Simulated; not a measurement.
ZnO (rock salt), relaxed and computed with several functionals (plane waves, PAW). Much of their spread follows the volume that each gives.

| functional | V (Å³/atom) | B₀ by P(V) fit (GPa) |
|---|---|---|
| PBEsol | 9.70 | 187 |
| HSE06 | 9.76 | ? |
| LDA | 9.35 | 207 |
| PBE | 10.15 | 165 |
| r²SCAN | 9.71 | 193 |

### Question
Fit a straight line to ln B₀ against ln V and predict the withheld value.

### Answer
Least squares on the 4 shown rows: ln B₀ = -2.78 × ln V + (11.556), with a scatter of 1 %. For HSE06 this gives 185. The run itself gave 188, slightly above the line.

Not the usual ambient phase: ZnO, rock salt. All cells were relaxed under the symmetry of their starts (and spin orders); stability against distortions was not tested throughout.

Potentials: the later of the program's two PAW sets.

The program is a plane-wave DFT code.
